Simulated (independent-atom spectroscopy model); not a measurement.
X-ray reflectivity of CeO₂ / La / GaAs

Calculated: specular X-ray reflectivity by Parratt recursion with Névot-Croce roughness and Henke factors; no beam divergence or background; θ is the grazing angle of incidence, not 2θ. Photon energy 8047.8 eV; layers from the top.

```
layer  density (g/cm³)  thickness (nm)  roughness of its top (nm)
 CeO₂             7.14            3.49                       0.94
   La              5.7            2.65                       0.34
 GaAs             5.32       substrate                       0.45
```

```
θ (°)  log₁₀ R
  0.1    -0.04
 0.15    -0.06
  0.2    -0.09
 0.25    -0.14
  0.3    -0.28
 0.35    -0.88
  0.4    -1.13
 0.45    -1.32
  0.5    -1.50
 0.55    -1.68
  0.6    -1.87
 0.65    -2.06
  0.7    -2.26
 0.75    -2.48
  0.8    -2.71
 0.85    -2.95
  0.9    -3.21
 0.95    -3.48
    1    -3.76
 1.05    -4.03
  1.1    -4.29
 1.15    -4.54
  1.2    -4.78
 1.25    -5.03
  1.3    -5.30
 1.35    -5.62
  1.4    -5.88
 1.45    -5.86
  1.5    -5.67
 1.55    -5.48
  1.6    -5.36
 1.65    -5.28
  1.7    -5.24
 1.75    -5.23
  1.8    -5.24
 1.85    -5.28
  1.9    -5.34
 1.95    -5.41
    2    -5.49
 2.05    -5.58
  2.1    -5.68
 2.15    -5.78
  2.2    -5.88
 2.25    -5.98
  2.3    -6.08
 2.35    -6.17
  2.4    -6.27
 2.45    -6.37
  2.5    -6.46
 2.55    -6.56
```

The reflectivity stays below one half from 0.35° on. Away from its ends the grid shows 1 minimum deeper than 0.02 in log₁₀ R, and log₁₀ R is -6.6 at 2.55°.
